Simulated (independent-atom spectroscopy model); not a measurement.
**TiSiCuAs: electron backscattering and penetration**

Material: TiSiCuAs, density 6.048 g/cm³ (from a DFT-relaxed cell). Monte Carlo simulation with 6000 electron tracks, free-atom Dirac elastic cross sections and the Joy-Luo stopping power; no straggling, secondaries or channelling.

Beam tilt 60° from the normal.

| beam (keV) | backscatter coefficient | mean exit energy / beam energy | depth holding 99 % of tracks (nm) | median deposition depth (nm) | radius holding 90 % of exits (nm) |
| --- | --- | --- | --- | --- | --- |
| 10 | 0.49 | 0.76 | 430 | 110 | 280 |
| 20 | 0.49 | 0.78 | 1400 | 370 | 870 |
| 25 | 0.49 | 0.79 | 2000 | 540 | 1200 |

Run: 1.3 s of CPU time on 1 thread of Intel(R) Xeon(R) Processor @ 2.60GHz (shared host), peak memory 0.87 GiB.
